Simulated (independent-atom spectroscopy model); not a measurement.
# Tl₃CO₃F: X-ray fluorescence

Material: Tl₃CO₃F, density 7.863 g/cm³ (from a cell in the Crystallography Open Database). Calculated with the Sherman equation for a thick sample under monochromatic light: primary fluorescence only, ideal detector. Only a fixed set of main lines is modelled (Kα, Kβ; from Sc Lℓ, Lη, Lα, Lβ1-4,6,15, Lγ1-3; from Gd Mα and Mβ, which are rough), and Siegbahn partners within 80 eV are merged at their weighted mean. Lines under 1 keV or 0.3 % are left out.

Conditions: 20.216 keV photons, incidence 30°, take-off 60° from the surface.

| energy (keV) | assignment | relative intensity | depth (μm) |
| --- | --- | --- | --- |
| 2.270 | Tl Mα1,2 | 3.7 | 1.1 |
| 2.362 | Tl Mβ | 2.3 | 1.2 |
| 8.953 | Tl Lℓ | 4.9 | 4.0 |
| 10.172 | Tl Lα2 | 11.2 | 4.7 |
| 10.268 | Tl Lα1 | 100.0 | 4.8 |
| 10.994 | Tl Lη | 1.9 | 5.2 |
| 11.812 | Tl Lβ6 | 1.6 | 5.5 |
| 11.931 | Tl Lβ4 | 7.1 | 5.6 |
| 12.213 | Tl Lβ1 | 75.5 | 5.7 |
| 12.269 | Tl Lβ2,15 | 25.4 | 5.7 |
| 12.390 | Tl Lβ3 | 8.1 | 5.8 |
| 14.291 | Tl Lγ1 | 12.6 | 4.7 |
| 14.625 | Tl Lγ2 | 1.6 | 4.8 |
| 14.738 | Tl Lγ3 | 1.6 | 4.2 |

The depth is the 1/e sampling depth of each line in this geometry.

No peak is listed for C, O, F: its lines are not excited, lie outside the range or fall under the cut.
